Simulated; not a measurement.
# Putting Na into SnF₄

Level of theory: DFT PBE+D3(BJ), scalar-relativistic, plane waves, PAW.

Cutoff 420 eV; k points 6×6×6 on the computed 5-atom cell (Γ-centred); Gaussian smearing, width 0.02 eV; no spin polarisation for the host; each changed cell takes a mesh and smearing chosen by its own gap and starts from the host's moments or customary ones, or runs without spin. Cells and atoms are relaxed to the nearest stationary point that keeps the symmetry of their start (forces under 0.02 to 0.04 eV/Å, stress under 0.1 to 0.2 GPa); energies are at zero smearing, without zero-point or thermal terms.

Relaxed host (gap on the mesh 3.22 eV):

```
CELL_PARAMETERS angstrom
-2.06889 2.06889 4.06715
2.06889 -2.06889 4.06715
2.06889 2.06889 -4.06715
ATOMIC_POSITIONS crystal
Sn 0.00000 0.00000 0.00000
F 0.23382 0.23382 0.00000
F 0.76618 0.76618 0.00000
F 0.50000 0.00000 0.50000
F 0.00000 0.50000 0.50000
```

Cases: (1) 2 Na in a 1×1×1 repeat of the cell, at (0.250 0.750 0.500), (0.750 0.250 0.500) in fractions of that repeat, 2.03 Å from the nearest atom of the relaxed host.

The table gives the energy per Na taken from Na metal (negative: uptake is favourable), the mean voltage, the swelling and the final surroundings.

```
case formula energy per Na (eV) mean voltage (V)  ΔV (%) principal strains (%) nearest host atoms of the first Na gap (eV)
   1  Na2SnF4               -2.73              2.73   +62.0      +24.1 +14.2 +14.2                   6 (F) from 2.37 Å      2.70
```

Each ion keeps what symmetry its start has, so a lower place off a symmetric site can be missed, above all for H.

Voltages count 1 electron per Na and hold for the ions inside the host, not for its break-up into other phases.

Relaxed structure of case 1:

Space group I4/mmm (No. 139). a = 4.727 Å, b = 4.727 Å, c = 10.098 Å, α = 90.00°, β = 90.00°, γ = 90.00°
| atom | site | symmetry | x | y | z |
| --- | --- | --- | --- | --- | --- |
| Sn | 2a | 4/mmm | 0.0000 | 0.0000 | 0.0000 |
| F | 4e | 4mm | 0.0000 | 0.0000 | 0.2361 |
| F | 4c | mmm. | 0.0000 | 0.5000 | 0.0000 |
| Na | 4d | -4m2 | 0.5000 | 0.0000 | 0.2500 |

In Na2SnF4 a bond of the host changes by more than 0.6 Å or the volume by a third: the framework has rearranged or swollen or shrunk strongly, and the figure may no longer describe a topotactic step.

Cost: 3 runs of about 0.37 core-minutes in all, on AMD EPYC 9R45 (Zen 5) (shared hosts).